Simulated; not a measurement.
**Does relaxation matter for the field gradients of SnS with potassium replacing Sn?**

Start: a supercell of SnS (space group Pnma) built from a Materials Project structure (computed, not necessarily an observed phase), with all atoms left at the host's positions.

Space group Pm (No. 6); a = 9.0656, b = 7.9137, c = 11.3920 Å.

| site | Wyckoff | site symmetry | x | y | z |
| --- | --- | --- | --- | --- | --- |
| K | 1b | m | 0.1848 | 0.5000 | 0.6216 |
| Sn2 | 1b | m | 0.6848 | 0.5000 | 0.6216 |
| Sn3 | 1a | m | 0.1848 | 0.0000 | 0.6216 |
| Sn4 | 1a | m | 0.6848 | 0.0000 | 0.6216 |
| Sn5 | 2c | 1 | 0.3152 | 0.2500 | 0.3784 |
| Sn6 | 2c | 1 | 0.8152 | 0.2500 | 0.3784 |
| Sn9 | 2c | 1 | 0.4348 | 0.2500 | 0.8784 |
| Sn10 | 2c | 1 | 0.9348 | 0.2500 | 0.8784 |
| Sn13 | 1b | m | 0.0652 | 0.5000 | 0.1216 |
| Sn14 | 1b | m | 0.5652 | 0.5000 | 0.1216 |
| Sn15 | 1a | m | 0.0652 | 0.0000 | 0.1216 |
| Sn16 | 1a | m | 0.5652 | 0.0000 | 0.1216 |
| S17 | 1b | m | 0.0053 | 0.5000 | 0.3475 |
| S18 | 1b | m | 0.5053 | 0.5000 | 0.3475 |
| S19 | 1a | m | 0.0053 | 0.0000 | 0.3475 |
| S20 | 1a | m | 0.5053 | 0.0000 | 0.3475 |
| S21 | 2c | 1 | 0.4947 | 0.2500 | 0.6525 |
| S22 | 2c | 1 | 0.9947 | 0.2500 | 0.6525 |
| S25 | 2c | 1 | 0.2553 | 0.2500 | 0.1525 |
| S26 | 2c | 1 | 0.7553 | 0.2500 | 0.1525 |
| S29 | 1b | m | 0.2447 | 0.5000 | 0.8475 |
| S30 | 1b | m | 0.7447 | 0.5000 | 0.8475 |
| S31 | 1a | m | 0.2447 | 0.0000 | 0.8475 |
| S32 | 1a | m | 0.7447 | 0.0000 | 0.8475 |

One atom of each set is listed; the run and its k-mesh use a cell of 32 atoms with edges of 11.39, 7.91, 9.07 Å.

All values are calculated (DFT, PBE, plane waves and PAW, scalar-relativistic, 420 eV cutoff, Γ-centred 2×3×2 k-points, Fermi–Dirac smearing 0.01 eV, cell charge -1), not measured.

The largest force at the start is 2.4 eV/Å. Relaxing the ions at fixed cell moves them by 0.296 Å at most (atom 1, K) and 0.140 Å rms.

```csv
site,moved (Å),first shell before,first shell after,V_zz before (10²¹ V/m²),η before
K,0.296,3 S at 2.63–2.65 Å,6 S at 3.05–3.42 Å,1.74,0.06
Sn3,0.235,3 S at 2.63–2.65 Å,3 S at 2.61–2.69 Å,-13.70,0.56
Sn4,0.101,3 S at 2.63–2.65 Å,5 S at 2.68–3.11 Å,-12.48,0.32
Sn5,0.099,3 S at 2.63–2.65 Å,3 S at 2.61–2.69 Å,-13.34,0.26
Sn13,0.171,3 S at 2.63–2.65 Å,4 S at 2.67–3.07 Å; also 2 S at 3.47 Å,-12.29,0.26
S17,0.095,3 Sn at 2.63–2.65 Å,3 Sn at 2.65–2.80 Å,-5.12,0.02
S21,0.064,3 Sn at 2.63–2.65 Å,3 Sn at 2.64–2.75 Å; also 1 K at 3.25 Å,-4.08,0.30
S22,0.287,"2 Sn at 2.63–2.65 Å, 1 K at 2.65 Å","2 Sn at 2.58–2.61 Å, angle 102°; also 1 K at 3.08 Å, 1 Sn at 3.11 Å",-10.73,0.50
S29,0.295,"1 K at 2.63 Å, 2 Sn at 2.65 Å","2 Sn at 2.61 Å, angle 98°; also 1 K at 3.05 Å, 1 Sn at 3.07 Å",-11.57,0.27
S32,0.159,3 Sn at 2.63–2.65 Å,3 Sn at 2.67–2.68 Å; also 1 Sn at 3.25 Å,-5.00,0.30
```

Problem. What are V_zz and η after the relaxation?

Solution. 

```json
{"site": "K", "V_zz after": "-1.01", "η after": "0.04", "change of V_zz": "–"}
{"site": "Sn3", "V_zz after": "-13.76", "η after": "0.62", "change of V_zz": "-0.06"}
{"site": "Sn4", "V_zz after": "-9.30", "η after": "0.17", "change of V_zz": "+3.18"}
{"site": "Sn5", "V_zz after": "-13.93", "η after": "0.28", "change of V_zz": "-0.59"}
{"site": "Sn13", "V_zz after": "-8.98", "η after": "0.56", "change of V_zz": "+3.31"}
{"site": "S17", "V_zz after": "-6.17", "η after": "0.10", "change of V_zz": "-1.05"}
{"site": "S21", "V_zz after": "-3.93", "η after": "0.78", "change of V_zz": "+0.15"}
{"site": "S22", "V_zz after": "-8.32", "η after": "0.41", "change of V_zz": "+2.41"}
{"site": "S29", "V_zz after": "-9.21", "η after": "0.25", "change of V_zz": "+2.36"}
{"site": "S32", "V_zz after": "-2.89", "η after": "0.18", "change of V_zz": "+2.11"}
```

The largest change of V_zz along a kept axis is on Sn13, from -12.29 to -8.98. In per cent, |V_zz| changes by -27 to +4 on Sn, -42 to +21 on S (all sites that start above 0.5, bar those whose gradient vanishes or changes sign or whose main axis turns by over 40°). Where |V_zz| stays above 0.1 and the axes keep their order, η moves most on S21, from 0.30 to 0.78. On K the largest principal value lies along another axis in the second run, so the two V_zz can't be compared directly. The table leaves out 14 of the 24 sites, with |V_zz| up to 14.77; their tensors move by 3.27 at most along any direction. The statements above cover all sites. The host's own positions weren't relaxed first, so part of the change far from the defect can be the host's relaxation.

The defect repeats with the cell of 32 atoms, so it feels its images: sites between two images don't show the values beside a lone defect, and zeros or small values of η there can come from the images' arrangement. S and Sn carry a gradient in the pure host already, so the values there aren't the defect's effect alone. A uniform background compensates the cell's charge. Without spin–orbit coupling (the program notes it for Sn) the gradients can shift by some per cent, and by up to a factor of two, as the program warns.
Before: The neighbours have not yet relaxed around the defect (largest force 2.4 eV/Å), so a real crystal will differ.
After: The relaxation keeps the site symmetry m of the start, so the impurity can move only within its mirror plane; a start off the site could end lower.

Timing: of two timed runs behind this (inputs of 32 atoms), the shorter took 41 s of wall time and the longer 2.9 min, on 4 threads of Intel Xeon Platinum 8559C (Emerald Rapids). Launch command: `dft run input.yaml --threads 4 --pin off --max-ram 8192MiB --backend cpu --events-out ev --progress --plain --runs-dir out`. The machines were shared, and the program was a development build.
